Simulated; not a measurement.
A distorted cell of Ta$_{2}$O$_{5}$ (space group C2):

```
CELL_PARAMETERS angstrom
      5.80835    -4.97818     0.00000
      2.90417     2.48909     0.00000
     -2.54075     0.00000     5.09676
ATOMIC_POSITIONS crystal
  Ta 0.11296 0.14521 0.29087
  Ta 0.62069 0.15537 0.29073
  Ta 0.41954 0.78563 0.71030
  Ta 0.93017 0.74706 0.70810
  O  0.29323 0.27096 0.67116
  O  0.83821 0.19068 0.63790
  O  0.38808 0.34209 0.35451
  O  0.88110 0.39503 0.33644
  O  0.14373 0.04078 0.94860
  O  0.60302 0.17272 0.95643
  O  0.47430 0.74279 0.05811
  O  0.91895 0.76371 0.03686
  O  0.13854 0.74039 0.45637
  O  0.62847 0.72558 0.54363
```

Level of theory: LDA (plane waves to 420 eV, PAW, scalar-relativistic). k mesh 5×9×7 (Γ-centred), Fermi-Dirac smearing 0.05 eV. Stress and pressure are positive under compression. Spin-orbit coupling is left out, though Ta is heavy. Ta2O5 is run without spin polarisation. Ta2O5 was relaxed with its symmetry unable to fall. This structure of Ta2O5 comes from the Materials Project and wasn't matched to a measured cell, so whether it has been observed is unchecked.

Predict the force on every atom, in eV/Å.


```json
[
 {"atom": "Ta1", "Fx": "0.509", "Fy": "0.197", "Fz": "-0.844"},
 {"atom": "Ta2", "Fx": "0.369", "Fy": "0.148", "Fz": "-0.652"},
 {"atom": "Ta3", "Fx": "-0.259", "Fy": "0.141", "Fz": "0.684"},
 {"atom": "Ta4", "Fx": "-0.483", "Fy": "-0.385", "Fz": "0.776"},
 {"atom": "O5", "Fx": "0.009", "Fy": "0.412", "Fz": "-0.243"},
 {"atom": "O6", "Fx": "0.114", "Fy": "0.581", "Fz": "-0.192"},
 {"atom": "O7", "Fx": "-0.203", "Fy": "-0.010", "Fz": "0.122"},
 {"atom": "O8", "Fx": "-0.114", "Fy": "-0.052", "Fz": "0.109"},
 {"atom": "O9", "Fx": "-0.531", "Fy": "-0.117", "Fz": "0.074"},
 {"atom": "O10", "Fx": "-0.750", "Fy": "-0.716", "Fz": "-0.016"},
 {"atom": "O11", "Fx": "0.534", "Fy": "0.628", "Fz": "0.029"},
 {"atom": "O12", "Fx": "0.556", "Fy": "0.153", "Fz": "-0.087"},
 {"atom": "O13", "Fx": "-0.066", "Fy": "-0.545", "Fz": "0.324"},
 {"atom": "O14", "Fx": "0.315", "Fy": "-0.436", "Fz": "-0.084"}
]
```

What is the stress tensor (GPa)?


```
  -1.86     3.05    -0.39
   3.05     1.29    -0.53
  -0.39    -0.53    -2.24
```
The pressure, a third of the trace, is -0.94 GPa.

(For displaced atoms, the force is minus the slope of the energy, and its curvature is a force constant, which sets phonon frequencies.)
